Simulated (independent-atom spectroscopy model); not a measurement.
## ZnCu₃W₄O₁₆: X-ray fluorescence

Material: ZnCu₃W₄O₁₆, density 7.359 g/cm³ (from a DFT-relaxed cell). Calculated with the Sherman equation for a thick sample under monochromatic light: primary fluorescence only, ideal detector. Only a fixed set of main lines is modelled (Kα, Kβ; from Sc Lℓ, Lη, Lα, Lβ1-4,6,15, Lγ1-3; from Gd Mα and Mβ, which are rough), and Siegbahn partners within 80 eV are merged at their weighted mean. Lines under 1 keV or 0.3 % are left out.

Input settings:

```yaml
task: "xrf"
elements: ["Zn", "Cu", "W", "O"]
counts: [1, 3, 4, 16]
density: 7.359   # g/cm^3
photon_energy: 30.0   # keV
incidence_angle: 45   # deg
take_off_angle: 45   # deg
```

Conditions: 30 keV photons, incidence 45°, take-off 45° from the surface.

```csv
energy (keV),assignment,relative intensity,depth (μm)
1.773,"W Mα1,2",1.4,0.64
1.834,W Mβ,0.39,0.53
7.387,W Lℓ,3.5,6.2
8.041,"Cu Kα1,2",47.7,7.5
8.391,"W Lα1,2",100.0,8.2
8.631,"Zn Kα1,2",22.6,8.8
8.724,W Lη,2.0,9.0
8.905,"Cu Kβ1,3",8.0,9.4
9.525,W Lβ4,12.5,8.0
9.572,"Zn Kβ1,3",2.8,8.0
9.612,W Lβ6,1.1,8.1
9.672,W Lβ1,63.3,7.5
9.819,W Lβ3,15.2,7.7
9.960,"W Lβ2,15",17.2,8.0
11.285,W Lγ1,9.7,6.2
11.646,"W Lγ2,3",4.8,5.3
```

The depth is the 1/e sampling depth of each line in this geometry.

No peak is listed for O: its lines are not excited, lie outside the range or fall under the cut.
